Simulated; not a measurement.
Input:

GaGeTe:
```xyz
6
Lattice="2.0265 1.1700 11.7398 -2.0265 1.1700 11.7398 0.0000 -2.3400 11.7398" Properties=species:S:1:pos:R:3 pbc="T T T"
Ga     0.0000     0.0000     8.9159
Ga     0.0000     0.0000    26.3036
Ge     0.0000     0.0000    11.3418
Ge     0.0000     0.0000    23.8777
Te     0.0000     0.0000     4.0812
Te     0.0000     0.0000    31.1383
```

This is the r²SCAN+D4-relaxed structure.

**Question.** All from the unnamed program at the r²SCAN+D4 level (PAW), unless another level is named. Estimate the Bader charges.

**Answer.** Ga +0.57, Ge -0.07, Te -0.50 e.

Space group R-3m. The first step of the workflow began from a Materials Project structure, measured or hypothetical; the Crystallography Open Database copy checked does not list it. Whether it is the stable phase at ambient conditions was not checked. The r²SCAN+D4 relaxation kept the symmetry of its start; its stability against distortions is not shown here. Spin–orbit coupling is left out wherever it is not named.

Potentials: the later of the program's two PAW sets.
